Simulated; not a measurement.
GeTe (rock salt, space group No. 225) at seven volumes, PBE in a plane-wave PAW code, scaled uniformly. One row is withheld.

| V (Å³/atom) | P (GPa) |
|---|---|
| 24.760 | 5.68 |
| 25.576 | 3.47 |
| 26.392 | 1.60 |
| 27.208 | 0.00 |
| 28.025 | -1.36 |
| 28.841 | -2.52 |
| 29.657 | ? |

Question: Fit the shown pressures and predict the withheld one.

Answer: P = (3/2)B₀(x^(7/2) − x^(5/2))[1 + (3/4)(B′ − 4)(x − 1)] with x = (V₀/V)^(2/3). Least squares on the six rows gives V₀ = 27.209 Å³/atom, B₀ = 49.1 GPa, B′ = 4.34. At V = 29.657, x = 0.9442 and P = -3.51 GPa. The run itself gave -3.50 GPa.

Space group Fm-3m (rock salt). This is a known high-temperature phase of the composition, computed here at zero pressure and temperature. The cell was relaxed with PBE under the symmetry of its start. At this level the phase is dynamically unstable (imaginary phonons). Spin–orbit coupling is left out wherever it is not named.

Potentials: the later of the program's two PAW sets.
